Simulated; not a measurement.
The runs began from a structure in Materials Project; this end point is another cell, not compared with measured phases.

One stationary structure of LiNbSe2. Method: r2SCAN (plane waves to 500 eV, PAW, scalar-relativistic).

```xyz
8
Lattice="3.4336 0.0000 0.0000 -1.7168 2.9736 0.0000 0.0000 0.0000 15.1927" Properties=species:S:1:pos:R:3 pbc="T T T"
Li     0.0000     0.0000    15.0725
Li     0.0000     0.0000     6.0354
Se     0.0000     0.0000     3.5954
Nb     0.0000     0.0000    11.5793
Se     0.0000     1.9824     1.6666
Se     1.7168     0.9912    13.3007
Nb     1.7168     0.9912     9.4131
Se     0.0000     1.9824     7.7040
```

Task: Determine the symmetry and give the standard cell with its independent sites.

Result: Space group P3m1 (No. 156); a = b = 3.434 Å, c = 15.193 Å, α = β = 90.00°, γ = 120.00°

```tsv
atom	site	symmetry	x	y	z
Li	1a	3m.	0.0000	0.0000	0.9921
Li	1a	3m.	0.0000	0.0000	0.3973
Se	1a	3m.	0.0000	0.0000	0.2367
Nb	1a	3m.	0.0000	0.0000	0.7622
Se	1b	3m.	0.3333	0.6667	0.1097
Se	1c	3m.	0.6667	0.3333	0.8755
Nb	1c	3m.	0.6667	0.3333	0.6196
Se	1b	3m.	0.3333	0.6667	0.5071
```

Task: Give the shortest distances between elements (the closest pairs, up to four, under 3.6 Å).

Result: Li–Se 2.44 Å; Nb–Se 2.62 Å; Se–Se 2.77 Å; Nb–Nb 2.94 Å.

| Quantity | Value |
|---|---|
| Volume per atom | 19.39 Å³ |
| Band gap | zero (metallic) |
| Density of states at the Fermi level | about 0.67 states/eV/atom (0.05 eV Fermi–Dirac broadening, 16×16×3 k-mesh) |

No spin polarisation in the result.

The run could not lose the symmetry of its start.

It was reached from a disturbed copy of a P6₃/mmc (No. 194) cell, against which it lies +0.80 eV/atom.
